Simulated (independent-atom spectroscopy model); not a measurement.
**X-ray reflectivity of GaP / GaAs**

Model calculation of the specular X-ray reflectivity by Parratt recursion with Névot-Croce roughness and Henke factors; no beam divergence or background; θ is the grazing angle of incidence, not 2θ. Photon energy 8047.8 eV; layers from the top.

```csv
layer,density (g/cm³),thickness (nm),roughness of its top (nm)
GaP,3.92,4.6,0.22
GaAs,5.32,substrate,0.75
```

| θ (°) | log₁₀ R |
| --- | --- |
| 0.1 | -0.01 |
| 0.15 | -0.01 |
| 0.2 | -0.02 |
| 0.25 | -0.04 |
| 0.3 | -0.11 |
| 0.35 | -1.09 |
| 0.4 | -1.67 |
| 0.45 | -2.10 |
| 0.5 | -2.44 |
| 0.55 | -2.65 |
| 0.6 | -2.77 |
| 0.65 | -2.84 |
| 0.7 | -2.89 |
| 0.75 | -2.94 |
| 0.8 | -2.99 |
| 0.85 | -3.06 |
| 0.9 | -3.14 |
| 0.95 | -3.23 |
| 1 | -3.32 |
| 1.05 | -3.43 |
| 1.1 | -3.54 |
| 1.15 | -3.66 |
| 1.2 | -3.79 |
| 1.25 | -3.91 |
| 1.3 | -4.02 |
| 1.35 | -4.12 |
| 1.4 | -4.21 |
| 1.45 | -4.28 |
| 1.5 | -4.34 |
| 1.55 | -4.38 |
| 1.6 | -4.42 |
| 1.65 | -4.46 |
| 1.7 | -4.50 |
| 1.75 | -4.54 |
| 1.8 | -4.58 |
| 1.85 | -4.63 |
| 1.9 | -4.69 |
| 1.95 | -4.74 |
| 2 | -4.80 |
| 2.05 | -4.86 |

The reflectivity stays below one half from 0.35° on. Away from its ends the grid shows no minima deeper than 0.02 in log₁₀ R, and log₁₀ R is -4.9 at 2.05°.
